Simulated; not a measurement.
Total density of states per atom from the unnamed program at the PBEsol level (PAW), in 0.25 eV bins, energy from the Fermi level:

```
E (eV) | states/eV/atom
    -7.85 | ####### 0.25
    -7.60 | ######### 0.31
    -7.35 | ############### 0.54
    -7.10 | ########### 0.41
    -6.85 | ########## 0.35
    -6.60 | ############ 0.45
    -6.35 | ############### 0.55
    -6.10 | ################# 0.62
    -5.85 | ################## 0.67
    -5.60 | ########################### 0.99
    -5.35 | ####################### 0.85
    -5.10 | ####### 0.25
    -4.85 | ##### 0.17
    -4.60 | ############ 0.43
    -4.35 | #################### 0.73
    -4.10 | ##################### 0.76
    -3.85 | ############################ 1.02
    -3.60 | ############ 0.43
    -3.35 | ############# 0.46
    -3.10 | ############# 0.47
    -2.85 | ############# 0.48
    -2.60 | ########### 0.38
    -2.35 | ######## 0.27
    -2.10 | #### 0.16
    -1.85 | #### 0.13
    -1.60 | ###### 0.20
    -1.35 | ######## 0.30
    -1.10 | ######### 0.31
    -0.85 | ######### 0.33
    -0.60 | ####### 0.26
    -0.35 | ######## 0.28
    -0.10 | ######## 0.29
     0.15 | ######## 0.31
     0.40 | ######### 0.34
     0.65 | ########## 0.37
     0.90 | ########### 0.41
     1.15 | ############# 0.46
     1.40 | ############### 0.54
     1.65 | ################ 0.58
     1.90 | ################ 0.58
     2.15 | ################ 0.59
     2.40 | #################### 0.75
     2.65 | ######################## 0.88
     2.90 | ######################### 0.93
     3.15 | ########################### 0.98
     3.40 | ########################## 0.95
     3.65 | ####################### 0.85
     3.90 | ########################## 0.94
     4.15 | ############################## 1.10
```

**Question.** Pick the material that matches.
A) GaN, P4_2/mnm (Ga on 4g, N on 4f)
B) ZrTa, rock salt
C) Ta, fcc (Cu type)
D) Ta2BN, R-3m (Ta on 6c, N on 3b, B on 3a)

**Answer.** D, Ta2BN, R-3m (Ta on 6c, N on 3b, B on 3a). Within 0.5 eV of the Fermi level: Ta 5d 72 %, N 2p 14 %, B 2p 10 %. Projections are on Löwdin-orthogonalised atomic valence shells; empty p or d shells of many metals are not among them.

The start of the workflow was typed in or built on a structure type; neither database checked (COD, Materials Project) lists it. Whether it is the stable phase at ambient conditions was not checked. Symmetry was held in the PBEsol relaxation; its stability against distortions is not shown here. The run is not spin-polarised. Spin–orbit coupling is left out wherever it is not named.

Potentials: the earlier of the program's two PAW sets. The files were generated under PBE; for other functionals the program regenerates the frozen cores, and for LDA and PBEsol the local potential too.
